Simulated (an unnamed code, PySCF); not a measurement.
A design asks for orbital gap 7.8 to 10 eV (r2SCAN/def2-TZVP, PySCF); atomisation energy 670 to 1000 kcal/mol (CCSD(T)/CBS(cc-pVTZ,cc-pVQZ) + [CCSDT(Q) - CCSD(T)]/cc-pVDZ + core + X2C, the unnamed code). Which of the computed substances qualify?

Several could match; the one computed here: 

```
substance                 orbital gap  atomisation energy                                                                                            conditions
------------------------  -----------  ------------------  ----------------------------------------------------------------------------------------------------
CH3BF2O (SMILES COB(F)F)      8.78 eV      842.4 kcal/mol  gas phase, geometry B3LYP-D3(BJ)/def2-SVP; electronic, to ground-state atoms. No spin-orbit coupling
```

Stability and synthesis are not judged here.
